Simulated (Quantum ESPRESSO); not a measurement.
```
CsH3O2
1.0
    4.25023     0.00000     0.00000
    0.00000     2.21260     4.02356
    0.00000    -2.21260     4.02356
Cs H O
1 3 2
Direct
  0.00000   0.98533   0.98533
  0.50000   0.55847   0.55847
  0.50000   0.07118   0.45270
  0.50000   0.45270   0.07118
  0.50000   0.67951   0.67951
  0.50000   0.33406   0.33406
```
Geometry: a computed entry of the Materials Project; it was not checked against measured cells. It is CsH3O2 in Amm2; whether this form has been observed was not checked. Stability against distortions was not tested. Forces on the atoms reach 0.38 eV/Å at this level.

A lattice sum over point charges, one formal value an element (Cs +1, H +1, O -2), with no Sternheimer factor, costs far less than a self-consistent run. Taken along the main axis of each site's self-consistent tensor, it gives:

```json
[
 {"site": "Cs (atom 1)", "V along that axis, point charges (a.u.)": "0.002"},
 {"site": "H1 (atom 2)", "V along that axis, point charges (a.u.)": "-0.711"},
 {"site": "H2 (atoms 3, 4)", "V along that axis, point charges (a.u.)": "-0.660"},
 {"site": "O1 (atom 5)", "V along that axis, point charges (a.u.)": "0.275"}
]
```

Question: How do the values of the PAW reconstruction of the field gradient on a scalar-relativistic PBE ground state (a modified build of Quantum ESPRESSO, JTH datasets) compare?

Answer: 
| site | Vzz, PAW (a.u.) | PAW over point charges |
|---|---|---|
| Cs | 0.250 | – |
| H1 | 0.392 | -0.6 |
| H2 | 0.205 | -0.3 |
| O1 | 1.062 | 3.9 |
Along that axis the sign differs on H1, H2.  Cores are frozen. Against all-electron runs on small test molecules, this scheme's |Vzz| missed by −3 to +1 % on H, −2 to +6 % on O. Cs had no test against all-electron runs. Spin–orbit coupling is left out, a limit on Cs.
